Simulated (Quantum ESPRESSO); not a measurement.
## Band energies of WTe$_{2}$

```
CELL_PARAMETERS angstrom
      3.49941     0.00000     0.00000
     -1.74970     3.03058     0.00000
      0.00000     0.00000    13.73041
ATOMIC_POSITIONS crystal
  Te 0.33333 0.66667 0.88299
  Te 0.66667 0.33333 0.11701
  Te 0.66667 0.33333 0.38299
  Te 0.33333 0.66667 0.61701
  W  0.33333 0.66667 0.25000
  W  0.66667 0.33333 0.75000
```

PBEsol (Quantum ESPRESSO, PseudoDojo norm-conserving, 80 Ry, with spin-orbit coupling); path ΓMKΓALHA,LM,KH; energies in eV from the valence-band maximum.

```
k (1/Å)  point  band 92  band 93  band 94  band 95  band 96  band 97  band 98  band 99
-------  -----  -------  -------  -------  -------  -------  -------  -------  -------
0.00         Γ    -0.03     2.44     2.44     2.59     2.59     2.73     2.73     3.10
0.21              -0.22     2.27     2.27     2.34     2.34     2.39     2.39     2.50
0.62              -0.92     1.06     1.06     1.61     1.61     1.70     1.70     1.93
1.04         M    -0.51     1.47     1.47     1.48     1.48     1.71     1.71     2.07
1.44              -0.24     1.04     1.04     1.29     1.29     1.37     1.37     1.93
1.64         K     0.00     0.76     0.76     0.93     0.93     1.12     1.12     2.13
1.81              -0.25     0.91     0.91     1.21     1.21     1.32     1.32     1.86
2.15              -0.57     0.54     0.54     1.44     1.44     1.60     1.60     1.65
2.49              -0.43     1.68     1.68     1.93     1.93     2.09     2.09     2.25
2.83         Γ    -0.03     2.44     2.44     2.59     2.59     2.73     2.73     3.10
2.83         A    -0.15     2.48     2.48     2.48     2.48     2.94     2.94     2.94
3.00              -0.22     2.35     2.35     2.35     2.35     2.61     2.61     2.61
3.35              -1.03     1.47     1.47     1.47     1.47     1.93     1.93     1.93
3.70              -0.75     1.47     1.47     1.47     1.47     1.74     1.74     1.74
3.87         L    -0.69     1.49     1.49     1.49     1.49     1.94     1.94     1.94
4.07              -0.50     1.43     1.43     1.59     1.59     1.74     1.74     2.07
4.47         H    -0.14     0.86     0.86     0.93     0.93     1.63     1.63     1.64
4.77              -0.52     1.12     1.12     1.26     1.26     1.74     1.74     1.77
5.07              -0.68     0.96     0.96     1.11     1.11     1.74     1.74     1.79
5.37              -0.39     1.98     1.98     2.03     2.03     2.25     2.25     2.25
5.66         A    -0.15     2.48     2.48     2.48     2.48     2.94     2.94     2.94
5.66         L    -0.69     1.49     1.49     1.49     1.49     1.94     1.94     1.94
5.89         M    -0.51     1.47     1.47     1.48     1.48     1.71     1.71     2.07
5.89         K     0.00     0.76     0.76     0.93     0.93     1.12     1.12     2.13
6.12         H    -0.14     0.86     0.86     0.93     0.93     1.63     1.63     1.64
```

The PBEsol gap is indirect, 0.54 eV, from K to 43 % of the way from K to Γ; the smallest direct gap is 0.76 eV.

Geometry relaxed with PBE+D3(BJ).

The structure is a Materials Project entry; no match was found in the copy of COD used, and its stability was not checked.
